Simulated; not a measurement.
A plane-wave DFT run (scalar-relativistic PAW potentials unless the input names others): input and command.

```yaml
crystal:
  lattice:
    - [5.6621513359, 5.6621513359, 0.0]
    - [-5.6621513359, 5.6621513359, 0.0]
    - [0.0, 0.0, 11.3243026719]
  atoms:
    - { symbol: Cs, position: [0.5, 0.5, 0.5] }
    - { symbol: Cs, position: [0.0, 0.0, 0.0] }
    - { symbol: Rb, position: [0.5, 0.0, 0.25] }
    - { symbol: K, position: [0.0, 0.5, 0.75] }
    - { symbol: Rb, position: [0.5, 0.0, 0.75] }
    - { symbol: Rb, position: [0.0, 0.5, 0.25] }
    - { symbol: K, position: [0.0, 0.0, 0.5] }
    - { symbol: K, position: [0.5, 0.5, 0.0] }
basis:
  ecutwfc: 420
kpoints:
  mp_grid: { grid: [6, 6, 4] }
hamiltonian:
  xc: pbe
scf:
  occupations: { method: fermi_dirac, width: 0.025 }
  mixing: { preconditioner: kerker_dos }
output:
  forces: true
  eigenvalues: true
  stress: true
relax:
  adjacent_minimum: "off"
  f_tol: 0.015
  max_steps: 60
  cell: { stress_tol: 0.15 }
```

```bash
dft run input.yaml --threads 1 --pin off --max-ram 2560MiB --backend cpu --events-out ev --progress --plain --runs-dir out
```

Abridged log:
```
Pseudopotentials: kind: paw
Pseudopotential: Cs, paw, valence charge 9, recommended cutoff 420 eV (normal)
Pseudopotential: Rb, paw, valence charge 9, recommended cutoff 420 eV (normal)
Pseudopotential: K, paw, valence charge 9, recommended cutoff 420 eV (normal)
Functional definition: PBE
Crystal: 8 atoms, lattice volume = 726.113 Å³
Basis set: ecut = 420 eV, 14221 PW (Γ), exchange–correlation on 108×108×160 points (8 copies of the dense FFT grid, shifted against one another)
Bands: 44, of which v1, the nominal top of the filled ones, is band 36 counted from 1 (35 counted from 0)
Symmetry: 8 space group operations
Space group: P-4m2 (ITA 115), of the structure as read, at distance tolerance 9.0e-5 Å
k-points: 30 of 144 (time reversal used)
Initial density: superposition of atomic densities (neutral atoms: chi_scale 0, normalization atom), corrected by the library's trained network
Initial wavefunctions: pseudopotential atomic-orbital guess
Functional: x = pbe(κ = 0.804, μ = 0.21951497), c = pbe(β = 0.06672455)
SCF iter   1: F=—  HF=-25756.889520 eV  |F-HF|=—  |Δ(HF+E_count)|=         —  Δρ=7.12e-4  dr2=2.73e-2  ethr=1.77e-3  ⟨swp⟩=13.9  Hψ=6711  notcnv=0
SCF iter   2: F=—  HF=-25756.890753 eV  |F-HF|=—  |Δ(HF+E_count)|=   1.23e-3  Δρ=5.26e-4  dr2=1.65e-2  ethr=3.80e-5  ⟨swp⟩=3.0  Hψ=2287  notcnv=0  defer=29
SCF iter   3: F=—  HF=-25756.886711 eV  |F-HF|=—  |Δ(HF+E_count)|=   4.04e-3  Δρ=2.18e-4  dr2=2.85e-3  ethr=2.29e-5  ⟨swp⟩=2.9  Hψ=1740  notcnv=0  defer=29
SCF iter   4: F=—  HF=-25756.885586 eV  |F-HF|=—  |Δ(HF+E_count)|=   1.13e-3  Δρ=7.60e-5  dr2=1.00e-4  ethr=3.96e-6  ⟨swp⟩=2.3  Hψ=2129  notcnv=0  defer=29
SCF iter   5: F=—  HF=-25756.885607 eV  |F-HF|=—  |Δ(HF+E_count)|=   2.14e-5  Δρ=1.59e-5  dr2=6.62e-6  ethr=1.39e-7  ⟨swp⟩=2.2  Hψ=1744  notcnv=0  defer=29
SCF iter   6: F=—  HF=-25756.885558 eV  |F-HF|=—  |Δ(HF+E_count)|=   4.90e-5  Δρ=5.26e-6  dr2=8.23e-7  ethr=9.20e-9  ⟨swp⟩=2.8  Hψ=2236  notcnv=0  defer=35
SCF iter   7: F=—  HF=-25756.885558 eV  |F-HF|=—  |Δ(HF+E_count)|=   1.02e-7  Δρ=2.43e-6  dr2=1.03e-7  ethr=1.14e-9  ⟨swp⟩=2.0  Hψ=2069  notcnv=0  defer=35
SCF iter   8: F=-25756.885558 eV  HF=-25756.885558 eV  |F-HF|=5.37e-9  |Δ(HF+E_count)|=   2.26e-8  Δρ=1.00e-6  dr2=1.62e-8  ethr=1.39e-10  ⟨swp⟩=12.4  Hψ=6368  notcnv=0
SCF 1 converged in 8 iterations: F = -25756.885558 eV  dr2 = 1.62e-8
relax step   1: F+E_penalty+E_count = -25756.88555791 eV  Δ(F+E_penalty+E_count) = +0.000e0 eV  max|allowed force component| = 2.567e-2 eV/Å  Δτ_max = 0.0000 Å  P = -0.033 GPa  Ω = 726.113 Å³  (8 SCF iters, dr2 threshold 1.00e-7 eV, accepted)
Crystal: 8 atoms, lattice volume = 725.163 Å³
Basis set: ecut = 420 eV, 14197 PW (Γ), exchange–correlation on 108×108×160 points (8 copies of the dense FFT grid, shifted against one another)
Initial density: handed on by an earlier stage of this run
Initial wavefunctions: those handed on with the density
   ...
SCF iter   3: F=—  HF=-25756.890394 eV  |F-HF|=—  |Δ(HF+E_count)|=   1.53e-4  Δρ=3.45e-5  dr2=1.36e-5  ethr=1.65e-6  ⟨swp⟩=1.8  Hψ=1385  notcnv=0
SCF iter   4: F=—  HF=-25756.890333 eV  |F-HF|=—  |Δ(HF+E_count)|=   6.14e-5  Δρ=1.08e-5  dr2=2.38e-6  ethr=1.89e-8  ⟨swp⟩=2.6  Hψ=2145  notcnv=0
SCF iter   5: F=—  HF=-25756.890332 eV  |F-HF|=—  |Δ(HF+E_count)|=   2.96e-7  Δρ=3.46e-6  dr2=2.35e-7  ethr=3.30e-9  ⟨swp⟩=2.0  Hψ=1942  notcnv=0
SCF iter   6: F=-25756.890332 eV  HF=-25756.890332 eV  |F-HF|=7.13e-10  |Δ(HF+E_count)|=   4.18e-8  Δρ=1.06e-6  dr2=2.20e-8  ethr=4.56e-11  ⟨swp⟩=10.0  Hψ=6436  notcnv=0
SCF 3 converged in 6 iterations: F = -25756.890332 eV  dr2 = 2.20e-8
relax step   3: F+E_penalty+E_count = -25756.89033230 eV  Δ(F+E_penalty+E_count) = -3.920e-3 eV  max|allowed force component| = 3.001e-3 eV/Å  Δτ_max = 0.0648 Å  P = +0.005 GPa  Ω = 715.991 Å³  energy of the carried Pulay correction = +1.021e-5 eV  (6 SCF iters, dr2 threshold 3.28e-8 eV, accepted)
Basis set: ecut = 420 eV, 14005 PW (Γ), exchange–correlation on 108×108×150 points (8 copies of the dense FFT grid, shifted against one another)
Initial wavefunctions: pseudopotential atomic-orbital guess (no wavefunctions were taken with the density)
SCF iter   1: F=—  HF=-25756.890375 eV  |F-HF|=—  |Δ(HF+E_count)|=         —  Δρ=2.12e-6  dr2=2.58e-8  ethr=1.66e-7  ⟨swp⟩=4.8  Hψ=10966  notcnv=0
SCF iter   2: F=—  HF=-25756.890322 eV  |F-HF|=—  |Δ(HF+E_count)|=   5.28e-5  Δρ=1.16e-6  dr2=1.35e-8  ethr=3.59e-11  ⟨swp⟩=4.2  Hψ=3833  notcnv=0
SCF iter   3: F=—  HF=-25756.890322 eV  |F-HF|=—  |Δ(HF+E_count)|=   2.35e-9  Δρ=3.35e-7  dr2=2.76e-9  ethr=1.88e-11  ⟨swp⟩=2.0  Hψ=1443  notcnv=0
SCF iter   4: F=-25756.890322 eV  HF=-25756.890322 eV  |F-HF|=4.00e-11  |Δ(HF+E_count)|=  6.91e-11  Δρ=1.95e-7  dr2=2.19e-10  ethr=1.00e-12  ⟨swp⟩=7.6  Hψ=6614  notcnv=0
SCF 4 converged in 4 iterations: F = -25756.890322 eV  dr2 = 2.19e-10
SCF converged after 4 iterations
Free energy (F): -25756.890322 eV
Harris-Foulkes:  -25756.890322 eV  (|F-HF|=4.00e-11)
Internal energy: -25756.871855 eV  (E = F + TS)
E sigma→0 (E₀):  -25756.881089 eV
Entropy (-TS):   -0.018467 eV (-2.308 meV/atom)
Fermi energy:    2.009224 eV
--- Forces (eV/Å), atoms counted from 1 ---
  atom   1  Cs     0.00000000     0.00000000    -0.00299473
  atom   2  Cs     0.00000000     0.00000000     0.00299473
  atom   3  Rb     0.00000000     0.00000000     0.00000000
  atom   4  K      0.00000000     0.00000000     0.00000000
  atom   5  Rb     0.00000000     0.00000000     0.00000000
  atom   6  Rb     0.00000000     0.00000000     0.00000000
  atom   7  K      0.00000000     0.00000000    -0.00223817
  atom   8  K      0.00000000     0.00000000     0.00223817
--- Stress (GPa, compression-positive) ---
        0.012511       0.000000       0.000000
        0.000000       0.012511       0.000000
        0.000000       0.000000      -0.009322
  P = ⅓ Tr σ = 0.0052 GPa (0.052 kbar)
--- Relaxed structure (3 steps of the walk, 3 accepted, 1 SCFs on fresh bases) ---
  F+E_penalty+E_count = -25756.89032206 eV   max|allowed force component| = 2.995e-3 eV/Å   (the final SCF, on the basis selected at the relaxed cell)
  cell:  # Å, volume = 715.9910 Å³
    - [5.65715645, 5.65715645, 0.0]
    - [-5.65715645, 5.65715645, 0.0]
    - [0.0, 0.0, 11.18616399]
  atoms:
    - { symbol: Cs, position: [0.5, 0.5, 0.50636706] }
    - { symbol: Cs, position: [0.0, 0.0, -0.00636706] }
    - { symbol: Rb, position: [0.5, 0.0, 0.25] }
    - { symbol: K, position: [0.0, 0.5, 0.75] }
    - { symbol: Rb, position: [0.5, 0.0, 0.75] }
    - { symbol: Rb, position: [0.0, 0.5, 0.25] }
    - { symbol: K, position: [0.0, 0.0, 0.50564926] }
    - { symbol: K, position: [0.5, 0.5, -0.00564926] }
```

Apart from outputs and empty bands, the input differs from a reference run on usual settings in scf.mixing.preconditioner: not typed → "kerker_dos"; scf.occupations.method: "gaussian" → "fermi_dirac"; scf.occupations.width: 0.1 → 0.025. The reference, at the same start, ended its own course with a relaxed volume of 89.54 Å³/atom, pressure 0.00 GPa, largest force 0.002 eV/Å, no gap on the mesh. This run converged in 22 SCF iterations over all its steps (reference: 24) with an energy at zero smearing 0.01 meV/atom above the reference's, a relaxed volume of 89.50 Å³/atom, pressure 0.01 GPa, largest force 0.003 eV/Å, no gap on the mesh.

The run took 110 s on 1 thread of AMD EPYC 9R45 96-Core Processor (Zen 5) (shared host), peak memory 1.2 GiB.